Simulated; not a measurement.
Starting cell, YAl3 (space group P6_3/mmc):

```
YAl3
1.0
   12.31025     0.00000     0.00000
   -3.07756     5.33049     0.00000
    6.15512     0.00000     4.54911
Y Al
4 12
Direct
  0.79167   0.66667   0.75000
  0.29167   0.66667   0.75000
  0.20833   0.33333   0.25000
  0.70833   0.33333   0.25000
  0.94903   0.29612   0.25000
  0.44903   0.29612   0.25000
  0.05097   0.70388   0.75000
  0.55097   0.70388   0.75000
  0.05097   0.14806   0.75000
  0.55097   0.14806   0.75000
  0.94903   0.85194   0.25000
  0.44903   0.85194   0.25000
  0.22694   0.85194   0.25000
  0.72694   0.85194   0.25000
  0.77306   0.14806   0.75000
  0.27306   0.14806   0.75000
```

The atoms are displaced by Q × the pattern below (from a DFPT mode at L = (0.5, 0.0, 0.5), largest move 1; Q in Å), at fixed cell. It is one choice among 2 degenerate patterns. (q is in reciprocal vectors of the primitive cell; the cell shown is doubled to hold the pattern.)

```
atom       x       y       z
----  ------  ------  ------
Y1     0.063  -0.110   0.000
Y2    -0.063   0.110   0.000
Y3     0.500  -0.866   0.000
Y4    -0.500   0.866   0.000
Al5    0.020   0.369  -0.023
Al6   -0.020  -0.369   0.023
Al7    0.003   0.047  -0.179
Al8   -0.003  -0.047   0.179
Al9   -0.042   0.021   0.179
Al10   0.042  -0.021  -0.179
Al11  -0.330   0.167   0.023
Al12   0.330  -0.167  -0.023
Al13   0.355  -0.614   0.000
Al14  -0.355   0.614   0.000
Al15   0.045  -0.078   0.000
Al16  -0.045   0.078   0.000
```

Method: LDA (plane waves to 420 eV, PAW, scalar-relativistic). k mesh 10×10×10 (Γ-centred), Fermi-Dirac smearing 0.05 eV. The energy includes the smearing's −TS. With partly filled bands, energies and forces of such displacements shift with the k mesh and the smearing. This structure of YAl3 comes from the Materials Project and wasn't matched to a measured cell, so whether it has been observed is unchecked. YAl3 is run without spin polarisation. YAl3 was relaxed with its symmetry unable to fall. The zero of ΔE is the undisplaced structure. The last digit holds for this mesh only.

```tsv
Q (Å)	ΔE (meV/cell)
-0.180	withheld
-0.150	178.1
-0.120	114.1
-0.090	64.2
-0.060	28.6
-0.030	7.1
0.000	0.0
0.030	7.1
0.060	28.6
0.090	64.2
0.120	114.1
0.150	178.1
0.180	withheld
```

Question: Fit an even polynomial form (powers 2, 4) to the given rows and predict ΔE at Q = 0.180.

Answer: Least squares on the 11 given rows: ΔE = (7936)·Q² + (-925.7)·Q⁴, in meV/cell with Q in Å; root-mean-square residual 0.03 meV/cell. At 0.180 the fit gives 256.2 meV/cell; the calculation gives 256.1 meV/cell, so the extrapolation is off by 0.1 (+0.0 %). The quadratic term alone would give 257.1 meV/cell.

(For displaced atoms, the force is minus the slope of the energy, and its curvature is a force constant, which sets phonon frequencies.)
